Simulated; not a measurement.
In PBEsol (plane waves, PAW), GaN in the rock salt structure (Fm-3m) relaxes to a = 4.219 Å. Ga has 6 nearest neighbours from 2.11 Å (octahedral); N has 6 nearest neighbours from 2.11 Å (octahedral). Against the elements it lies at -0.15 eV/atom, with no fitted shifts.

It is gapped at this level: 0.54 eV (indirect). The valence maximum lies on the K–Γ line, 53 % of the way from K and the conduction minimum at X (3 equivalent valleys). HSE06 on the same cell gives 1.89 eV. Gap from PBEsol with spin–orbit coupling: 0.54 eV. Electrons at the band edge weigh 0.18, 0.18, 0.47 mₑ (principal values). The hole mass is 0.28, 1.1, 4.3 mₑ (principal values).

An equation-of-state fit gives a bulk modulus of 232 GPa. The relaxed-ion elastic constants in GPa are C11 = 359, C12 = 169, C44 = 216. The elastic constants imply a Debye temperature near 716 K. Perturbation theory gives ε∞ = 8.22. Born charges are Ga +3.58, N -3.58 e.

This is a known high-pressure phase of the composition, computed here at zero pressure and temperature. The cell was relaxed with PBEsol under the symmetry of its start; whether a distortion lowers the energy is not shown. The references are the lowest solids computed at this level, not always the standard phases (solids in place of the gases). Spin–orbit coupling is left out wherever it is not named.

Potentials: the later of the program's two PAW sets.
